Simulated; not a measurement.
W, first-principles data

W:
```yaml
crystal:
  lattice:
    - [2.75237, 0.00000, 0.00000]
    - [-1.37618, 2.38362, 0.00000]
    - [0.00000, 0.00000, 4.88917]
  atoms:
    - { symbol: W, position: [0.33333, 0.66667, 0.75000] }
    - { symbol: W, position: [0.66667, 0.33333, 0.25000] }
```

Space group P6_3/mmc (No. 194), hcp (Mg type); conventional cell a = b = 2.7524 Å, c = 4.8892 Å, α = β = 90.00°, γ = 120.00°.

Method: the unnamed program at the PBEsol level (PAW). Structure relaxed to zero pressure with the same functional. Other levels are named where they apply.

**Cell and energy**

Volume per atom: 16.04 Å³
Density: 19.03 g/cm³

**Electronic structure**

* **Electronic character**: metallic (no gap)
* **Density of states at the Fermi level**: 1.00 states/eV per atom (mean over ±0.08 eV)
* **Gap with spin–orbit coupling**: none (metallic)

**Mechanics**

- Bulk modulus (Birch–Murnaghan fit): 292 GPa
- Pressure derivative B′: 4.2

**Phonons**

Highest zone-centre frequency: 215 cm⁻¹
Zone-centre stability: no imaginary mode at Γ

The start of the workflow was typed in or built on a structure type; the Crystallography Open Database copy checked does not list it. It is not the phase usual at ambient conditions (space group No. 229). The cell was relaxed with PBEsol under the symmetry of its start. The run is not spin-polarised. As this level gives no gap, phonon frequencies hold no LO–TO term and depend on the k-mesh and smearing (Fermi–Dirac, 0.1 eV here). Axis ratios of metals converge slowly with the k-mesh, so a and c are less sure than the volume. On the denser mesh and wider smearing of the elastic run this cell carries a stress of 0.3 GPa. Scalar-relativistic: spin–orbit coupling is off unless named, which matters more the heavier the elements.

Potentials: the earlier of the program's two PAW sets. The files were generated under PBE; for other functionals the program regenerates the frozen cores, and for LDA and PBEsol the local potential too.
